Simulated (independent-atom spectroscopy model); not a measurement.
Calculated: angle-resolved photoelectron peak ratio of a uniform film on a substrate, with effective attenuation lengths from TPP-2M inelastic mean free paths (nominal band gaps) corrected for elastic scattering by the single-scattering albedo, Dirac-Hartree-Slater cross sections, magic-angle geometry in the dipole approximation. Angles are from the surface normal. Film In₂O₃ (7.16 g/cm³) on SiC (3.21 g/cm³), photon energy 5414.7 eV, peaks In 2p3/2 (film) and Si 1s (substrate).

Attenuation lengths: 2.28 nm for the film peak in the film, 4.41 nm for the substrate peak in the film and 5.94 nm in the substrate.

Q: The model is R = R∞·[1 − exp(−d/(L_f cos θ))]/exp(−d/(L_s cos θ)), with L_f and L_s the lengths of the film and substrate peaks in the film, and R∞ = 1.518 the ratio of the two bulk signals. How thick is the film?

```
emission angle (°)  film/substrate ratio
                 0                 0.348
                10                 0.354
                20                 0.371
                30                 0.403
                40                 0.456
                45                 0.494
                50                 0.544
                55                 0.611
```

A: d = 0.52 nm. At normal emission 1 − exp(−d/L_f) = 0.204 and exp(−d/L_s) = 0.889, which gives R ≈ 0.348.
